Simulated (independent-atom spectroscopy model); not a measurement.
X-ray reflectivity of AlN / CdTe / Al₂O₃

Calculated: specular X-ray reflectivity by Parratt recursion with Névot-Croce roughness and Henke factors; no beam divergence or background; θ is the grazing angle of incidence, not 2θ. Photon energy 8047.8 eV; layers from the top.

```
layer  density (g/cm³)  thickness (nm)  roughness of its top (nm)
  AlN             2.98            15.6                       0.68
 CdTe             5.45            17.4                       0.26
Al₂O₃             3.95       substrate                       0.38
```

```
θ (°)  log₁₀ R
 0.08     0.00
 0.11    -0.01
 0.14    -0.01
 0.17    -0.01
  0.2    -0.02
 0.23    -0.03
 0.26    -0.07
 0.29    -0.48
 0.32    -1.18
 0.35    -0.94
 0.38    -1.21
 0.41    -1.56
 0.44    -1.75
 0.47    -2.20
  0.5    -4.14
 0.53    -2.67
 0.56    -2.37
 0.59    -2.44
 0.62    -2.53
 0.65    -2.50
 0.68    -2.59
 0.71    -2.98
 0.74    -4.13
 0.77    -3.95
  0.8    -3.42
 0.83    -3.40
 0.86    -3.35
 0.89    -3.19
 0.92    -3.16
 0.95    -3.35
 0.98    -3.87
 1.01    -5.47
 1.04    -4.67
 1.07    -4.37
  1.1    -4.26
 1.13    -3.93
 1.16    -3.71
 1.19    -3.72
 1.22    -3.96
 1.25    -4.52
 1.28    -5.75
 1.31    -5.83
 1.34    -5.60
 1.37    -4.88
  1.4    -4.38
 1.43    -4.19
 1.46    -4.24
 1.49    -4.50
 1.52    -5.02
 1.55    -5.72
 1.58    -6.27
 1.61    -6.17
 1.64    -5.22
 1.67    -4.79
  1.7    -4.65
 1.73    -4.73
 1.76    -5.00
 1.79    -5.41
 1.82    -5.73
 1.85    -5.86
```

The reflectivity stays below one half from 0.29° on. Away from its ends the grid shows 7 minima deeper than 0.02 in log₁₀ R, and log₁₀ R is -5.9 at 1.85°.
